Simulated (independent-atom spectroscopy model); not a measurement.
## X-ray reflectivity of TiO₂ / CoSi₂ / CdTe / Al₂O₃

Simulated: specular X-ray reflectivity by Parratt recursion with Névot-Croce roughness and Henke factors; no beam divergence or background; θ is the grazing angle of incidence, not 2θ. Photon energy 8047.8 eV; layers from the top.

| layer | density (g/cm³) | thickness (nm) | roughness of its top (nm) |
| --- | --- | --- | --- |
| TiO₂ | 3.7 | 1.71 | 0.31 |
| CoSi₂ | 4.87 | 7.94 | 0.57 |
| CdTe | 5.5 | 16.7 | 0.69 |
| Al₂O₃ | 3.95 | substrate | 0.83 |

(θ (°), log₁₀ R): (0.090, -0.02), (0.130, -0.03), (0.170, -0.04), (0.210, -0.06), (0.250, -0.09), (0.290, -0.19), (0.330, -0.57), (0.370, -1.20), (0.410, -1.35), (0.450, -1.78), (0.490, -1.98), (0.530, -1.97), (0.570, -2.21), (0.610, -2.50), (0.650, -2.49), (0.690, -2.57), (0.730, -2.88), (0.770, -3.11), (0.810, -3.06), (0.850, -3.15), (0.890, -3.43), (0.930, -3.53), (0.970, -3.44), (1.010, -3.52), (1.050, -3.77), (1.090, -3.87), (1.130, -3.82), (1.170, -3.92), (1.210, -4.15), (1.250, -4.23), (1.290, -4.16), (1.330, -4.22), (1.370, -4.37), (1.410, -4.40), (1.450, -4.35), (1.490, -4.40), (1.530, -4.53), (1.570, -4.59), (1.610, -4.58), (1.650, -4.62), (1.690, -4.72), (1.730, -4.77), (1.770, -4.75), (1.810, -4.77), (1.850, -4.84), (1.890, -4.89), (1.930, -4.90), (1.970, -4.93), (2.010, -4.99), (2.050, -5.05), (2.090, -5.08), (2.130, -5.11), (2.170, -5.16), (2.210, -5.21), (2.250, -5.24), (2.290, -5.27), (2.330, -5.32), (2.370, -5.37), (2.410, -5.41), (2.450, -5.45)

The reflectivity stays below one half from 0.33° on. Away from its ends the grid shows 5 minima deeper than 0.02 in log₁₀ R, and log₁₀ R is -5.5 at 2.45°.
